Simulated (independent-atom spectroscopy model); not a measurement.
## Ion backscattering of TaF₅

Material: TaF₅, density 5.557 g/cm³ (from a DFT-relaxed cell). Simulated ion backscattering from a thin film (Rutherford cross sections with L'Ecuyer screening, mean atomic weights, no energy loss or resonances); ideal resolution, and atoms about as light as the ion give no peak.

Input settings:

```yaml
task: "rbs"
elements: ["Ta", "F"]
counts: [1, 5]
density: 5.557   # g/cm^3
ion: "Li"
ion_energy: 3.0   # MeV
scattering_angle: 150   # deg
```

Conditions: 3 MeV ⁷Li ions, scattering angle 150°.

```
energy (keV)  assignment  relative intensity  kinematic factor  cross section (b/sr)
         703           F                 6.0            0.2344                0.0931
        2596          Ta               100.0            0.8652                  7.79
```
